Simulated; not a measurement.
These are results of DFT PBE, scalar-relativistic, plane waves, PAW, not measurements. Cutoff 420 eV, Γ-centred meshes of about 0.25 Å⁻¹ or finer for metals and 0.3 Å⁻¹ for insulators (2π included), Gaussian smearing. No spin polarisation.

A search for ScGa₃N₂ relaxed 33 candidates briefly (structure types from databases with the species swapped, cells proposed by chemical analogy and random cells on Wyckoff sites, of up to 12 atoms) and refined the best few, then tested the leader with random kicks.

Energies over the elements count from the elements' standard structures at the same level (N₂ as a molecule), with no fitted energy shifts.

Question: Which structure came out lowest?

Answer: Space group Amm2 (No. 38), orthorhombic, a = 19.657 Å, b = 3.147 Å, c = 5.435 Å. Sc is surrounded by 6 N at 2.19–2.29 Å, 6 Ga at 3.09–3.11 Å and 6 Sc at 3.14–3.15 Å; Ga on a site of symmetry m is surrounded by 3 N at 2.20–2.23 Å, 1 Ga at 2.73 Å, 3 Sc at 3.09–3.11 Å and 6 Ga at 3.14–3.15 Å; around Ga on a second site of symmetry m lie 3 N at 2.12–2.13 Å, 3 Ga at 2.78–2.79 Å, 3 Sc at 3.09 Å and 6 Ga at 3.14–3.15 Å; Ga on a site of symmetry mm2 is surrounded by 2 Ga at 2.73 Å and 6 Ga at 3.14–3.15 Å; around N on its first site lie 3 Ga at 2.12–2.13 Å and 3 Sc at 2.28–2.29 Å; 2 more sites not described. It came from a cell proposed by chemical analogy (P6_3/mmc), after a further fall when its atoms were moved at random. Its energy over the elements is −0.53 eV/atom, and it has no gap on the mesh. Its phonons weren't computed. With its atoms moved at random it came back. 

```
Sc Ga N
1.0
    19.65741    0.00000    0.00000
     0.00000    1.57366    2.71766
     0.00000   -1.57366    2.71766
Sc Ga N
2 6 4
Direct
  0.73460 0.97428 0.97428
  0.26540 0.97428 0.97428
  0.86244 0.31141 0.31141
  0.60753 0.64088 0.64088
  0.39247 0.64088 0.64088
  0.13756 0.31141 0.31141
  0.00000 0.24541 0.24541
  0.50000 0.97625 0.97625
  0.66395 0.30772 0.30772
  0.79738 0.64100 0.64100
  0.20262 0.64100 0.64100
  0.33605 0.30772 0.30772
```

It is the lowest that this search found, not a proven ground state; larger cells weren't tried, and a mixture of other phases may lie lower. The runs of the search kept here took about 260 CPU minutes on Intel(R) Xeon(R) 6975P-C (Granite Rapids), a shared host. Some candidate types were left out of the draw beforehand, so a known form may be missing.
